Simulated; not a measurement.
Here is the system:

HfO2:
```
HfO2
1.0
    0.00000     2.54881     2.54881
    2.54881     0.00000     2.54881
    2.54881     2.54881     0.00000
Hf O
1 2
Direct
  0.00000   0.00000   0.00000
  0.25000   0.25000   0.25000
  0.75000   0.75000   0.75000
```

This is the PBE-relaxed structure.

Task: All from PBE in a plane-wave PAW code, unless another level is named. Give the Born charges (a third of the trace).

Result: Hf +5.54, O -2.77 e.

Task: Next, the electronic dielectric constant ε∞ (DFPT)?

Result: 5.30.

Task: Next, the static dielectric constant ε0 (ions relaxed, cell fixed)?

Result: 41.3.

Task: Give the Bader charges.

Result: Hf +2.69, O -1.34 e.

Space group Fm-3m (fluorite). This is a known high-temperature phase of the composition, computed here at zero pressure and temperature. The cell was relaxed with PBE under the symmetry of its start. At this level the phase is dynamically unstable (imaginary phonons). The run is not spin-polarised. Spin–orbit coupling is left out wherever it is not named.

Potentials: the later of the program's two PAW sets.
